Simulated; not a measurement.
Polymorphs of LiF, each relaxed with LDA (plane waves, PAW):

A: wurtzite (P6_3mc)
a = 3.0301 Å, b = 3.0301 Å, c = 4.6564 Å, α = 90.00°, β = 90.00°, γ = 120.00°

```tsv
atom	site	symmetry	x	y	z
Li	2b	3m.	0.3333	0.6667	0.3840
F	2b	3m.	0.6667	0.3333	0.4910
```

B: P6_3/mmc
a = 3.2201 Å, b = 3.2201 Å, c = 3.9077 Å, α = 90.00°, β = 90.00°, γ = 120.00°

```csv
atom,site,symmetry,x,y,z
Li,2c,-6m2,0.3333,0.6667,0.2500
F,2d,-6m2,0.6667,0.3333,0.2500
```

C: rock salt (Fm-3m)
a = b = c = 3.9089 Å, α = β = γ = 90.00°

```
atom  site  symmetry       x       y       z
----  ----  --------  ------  ------  ------
Li      4a      m-3m  0.0000  0.0000  0.0000
F       4b      m-3m  0.5000  0.5000  0.5000
```

**Question.** Order them by energy per atom at 0 K (lowest first) at the level LDA.

**Answer.** C (+0 meV/atom), B (+32 meV/atom), A (+46 meV/atom)

**Question.** Give each one's gap.

**Answer.** A 7.84 eV; B 7.84 eV; C 9.70 eV.

Typed or built starts, not in the databases checked: B. Not the usual ambient phase: A; B. All cells were relaxed under the symmetry of their starts (and spin orders); stability against distortions was not tested throughout.

Energies hold the estimated change up to a 700 eV cutoff; steps of a few meV lie near the error of the meshes.

Potentials: the later of the program's two PAW sets.
